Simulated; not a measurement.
The relaxed structure here is a generated cell of Si: the first start was made by placing the elements on the sites of a structure type, and the end was not matched to a known phase here, so it may be hypothetical. Known forms of Si include space group No. 227.

A relaxed structure of Si. Computed with PBEsol (plane waves to 420 eV, PAW, scalar-relativistic).

```
CELL_PARAMETERS angstrom
      2.51458     0.00000     0.00000
      0.00000     2.51458     0.00000
      0.00000     0.00000     2.51458
ATOMIC_POSITIONS crystal
  Si 0.00000 0.00000 0.00000
```

Task: Find the space group and the Wyckoff positions (tolerance 0.01 Å).

Result: Space group Pm-3m (No. 221); a = b = c = 2.5146 Å, α = β = γ = 90.00°

```tsv
atom	site	symmetry	x	y	z
Si	1a	m-3m	0.0000	0.0000	0.0000
```

This is the simple cubic type.

Task: Give the shortest distances between elements (the closest pairs, up to four, under 3.6 Å).

Result: Si–Si 2.51 Å.

```yaml
volume_per_atom: 15.90 Å³
band_gap: no gap (metallic)
Density of states at the Fermi level: about 0.51 states/eV/atom (0.05 eV Fermi–Dirac broadening, 18×18×18 k-mesh)
```

No spin polarisation in the result.

The run could not lose the symmetry of its start, so the end can be a saddle point.
